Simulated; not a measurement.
LaYN₂, ordered on the rocksalt lattice (P4/mmm) with 4 atoms a cell, relaxed with r2SCAN, was run under altered settings. All numbers are computed, without spin polarisation but where a row says otherwise.

```yaml
crystal:
  lattice:
    - [3.62033, 0.00000, 0.00000]
    - [0.00000, 3.62033, 0.00000]
    - [0.00000, 0.00000, 5.11602]
  atoms:
    - { symbol: Y, position: [0.00000, 0.00000, 0.00000] }
    - { symbol: N, position: [0.00000, 0.00000, 0.50000] }
    - { symbol: La, position: [0.50000, 0.50000, 0.50000] }
    - { symbol: N, position: [0.50000, 0.50000, 0.00000] }
```

The base run's other keys:
```yaml
kpoints:
  mp_grid: { grid: [4, 4, 2] }
hamiltonian:
  xc: hse06
scf:
  occupations: { method: fermi_dirac, width: 0.02 }
  n_extra_bands: 5
```

It takes 22 iterations with 1297 plane waves at 420 eV and 12 k points, and leaves a mean stress of -0.45 GPa. The gap over this mesh is 0.494 eV. It ran on 4 threads of Arm Neoverse N1 (shared host).

Outcomes, with energy and stress as changes against the base:

| setting | outcome | ΔF (meV/atom) | Δ mean stress (GPa) | gap on the mesh (eV) | iterations | wall time |
| --- | --- | --- | --- | --- | --- | --- |
| PBE hybrid, exx coeff 0.5, unscreened | converged | – | -1.8 | 2.925 | 39 | 24 s |
| PBE hybrid, exx coeff 0.75, omega 0.2078 1/Å | converged | – | -3.9 | 2.620 | 32 | 24 s |
| PBE hybrid, exx coeff -0.2, omega 0.3 1/Å | refused | – | – | – | – | 0.04 s |
| scf.mixing.beta: 1.0 | converged | 0.0 | 0.0 | 0.494 | 25 | 20 s |

A dash marks a value that wasn't obtained or can't be compared. Stress is positive in compression. The base took 20 s. The base's mesh is coarse for a hybrid, so its own values aren't converged.

- PBE hybrid, exx coeff 0.5, unscreened. That is 50 % exact exchange, at all ranges, against HSE06's 25 % screened at 0.208 1/Å. The mean stress moves by -1.8 GPa and the gap on the mesh by +2.431 eV (to 2.925). Totals of different functionals aren't comparable.
- PBE hybrid, exx coeff 0.75, omega 0.2078 1/Å. That is 75 % exact exchange, screened with ω = 0.2078 1/Å, against HSE06's 25 % screened at 0.208 1/Å. The mean stress moves by -3.9 GPa and the gap on the mesh by +2.126 eV (to 2.620). Totals of different functionals aren't comparable. The program warns that on this mesh the truncation of the exchange isn't bounded, so part of the change can be an error of the mesh.
- PBE hybrid, exx coeff -0.2, omega 0.3 1/Å. The input is refused before any iteration. Error: invalid value for `hamiltonian.xc.exx.coeff`: must be finite and in (0, 1]; got -0.2

Within 1 meV an atom, 0.1 GPa and 0.005 eV of the base stay: scf.mixing.beta: 1.0.

Spin-orbit coupling is left out.

The program warns that its thresholds are loose for a hybrid's stress.

The meshes of the hybrids are coarse, so their gaps aren't converged to the digits shown.
